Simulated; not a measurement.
One crystal and one scan (frozen-phonon scan) at two levels, PBEsol (plane waves to 420 eV, PAW, scalar-relativistic) and PBE (plane waves to 420 eV, PAW, scalar-relativistic), each from its own relaxed cell and on its own mesh. The cell shown is that of PBEsol.

Starting cell, hypothetical ZrPbO3 (space group R3c):

```
CELL_PARAMETERS angstrom
      2.92144     1.68669     4.80943
     -2.92144     1.68669     4.80943
      0.00000    -3.37338     4.80943
ATOMIC_POSITIONS crystal
  Pb 0.71491 0.71491 0.71491
  Pb 0.21491 0.21491 0.21491
  Zr 0.98503 0.98503 0.98503
  Zr 0.48503 0.48503 0.48503
  O  0.79266 0.26501 0.69211
  O  0.26501 0.69211 0.79266
  O  0.69211 0.79266 0.26501
  O  0.29266 0.19211 0.76501
  O  0.19211 0.76501 0.29266
  O  0.76501 0.29266 0.19211
```

A phonon eigenvector at Γ is frozen into this cell: atom i moves by Q times the vector below, so Q is the largest atomic displacement, in Å. The cell is held. It is one choice among 2 degenerate patterns.

| atom | x | y | z |
|---|---|---|---|
| Pb1 | -0.002 | -0.004 | 0.000 |
| Pb2 | -0.002 | 0.004 | 0.000 |
| Zr3 | 0.013 | 0.115 | 0.000 |
| Zr4 | 0.013 | -0.115 | 0.000 |
| O5 | 0.357 | -0.232 | 0.299 |
| O6 | -0.358 | -0.181 | 0.263 |
| O7 | -0.046 | -0.826 | -0.562 |
| O8 | -0.046 | 0.826 | 0.562 |
| O9 | -0.358 | 0.181 | -0.263 |
| O10 | 0.357 | 0.232 | -0.299 |

Spin-orbit coupling is left out, though Pb is heavy. ZrPbO3 is run without spin polarisation. ZrPbO3 was placed on the given prototype; in this space group it isn't among the measured cells at hand, so it is a hypothetical phase, unless it forms under other conditions; the measured ambient cells at hand have space group No. 55. ZrPbO3 was relaxed with its symmetry unable to fall. Percentages come from the unrounded values.

Results of PBEsol:

Lattice constant a (Å): 5.843
Lattice constant c (Å): 14.43
Relaxed volume (Å³/atom): 14.22
Harmonic wavenumber from the curvature (finite differences) (cm⁻¹ (negative: imaginary)): 540
Shape of the curve: a single well with its minimum at or next to zero displacement

Problem. What does PBE give for the same quantities?

Solution. 
```csv
quantity,PBE,PBEsol − PBE
Lattice constant a (Å),5.912,-0.069 (-1.2 %)
Lattice constant c (Å),14.70,-0.27 (-1.8 %)
Relaxed volume (Å³/atom),14.83,-0.61 (-4.1 %)
Harmonic wavenumber from the curvature (finite differences) (cm⁻¹ (negative: imaginary)),512,+28 (+5.6 %)
```

PBEsol gives the higher value for: harmonic wavenumber from the curvature. PBEsol gives the lower value for: lattice constant a; lattice constant c; relaxed volume. Both give the same shape of the curve: a single well with its minimum at or next to zero displacement.

(A displaced cell: forces are minus the slopes of the energy, force constants its curvatures, and phonons follow from these.)
